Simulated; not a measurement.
Ga$_{2}$S$_{3}$:
```
CELL_PARAMETERS angstrom
      5.71889     3.27496     0.00000
     -5.71889     3.27496     0.00000
     -3.68041     0.00000     6.10202
ATOMIC_POSITIONS crystal
  Ga 0.86174 0.26782 0.38029
  Ga 0.73218 0.13826 0.88029
  Ga 0.55417 0.64132 0.37002
  Ga 0.35868 0.44583 0.87002
  S  0.57387 0.25423 0.49684
  S  0.74577 0.42613 0.99684
  S  0.23931 0.58288 0.48649
  S  0.41712 0.76069 0.98649
  S  0.08935 0.09420 0.01735
  S  0.90580 0.91065 0.51735
```

This is the PBE-relaxed structure. Tensor components refer to the Cartesian frame of this cell.

Problem. All from DFT-PBE with PAW potentials, unless another level is named. Give the formation energy from the elements (no fitted shifts).

Solution. -65 kJ/mol of atoms.

Problem. What about the band gap?

Solution. 1.67 eV (smallest direct gap 1.68 eV).

Problem. Give the conduction-band minimum.

Solution. at Γ.

Problem. And the valence-band maximum?

Solution. on the Γ–C line, 23 % of the way from Γ (k = 0.083, 0.083, 0.000).

Space group Cc. The first step of the workflow began from a Materials Project structure, measured or hypothetical; the Crystallography Open Database files this formula in space group No. 9, but the cells were not matched. Its standing as an ambient phase is unchecked. The cell was relaxed with PBE under the symmetry of its start; its stability against distortions is not shown here. The references are the lowest solids computed at this level, not always the standard phases. Scalar-relativistic: spin–orbit coupling is off unless named, which matters more the heavier the elements.

Potentials: the later of the program's two PAW sets.
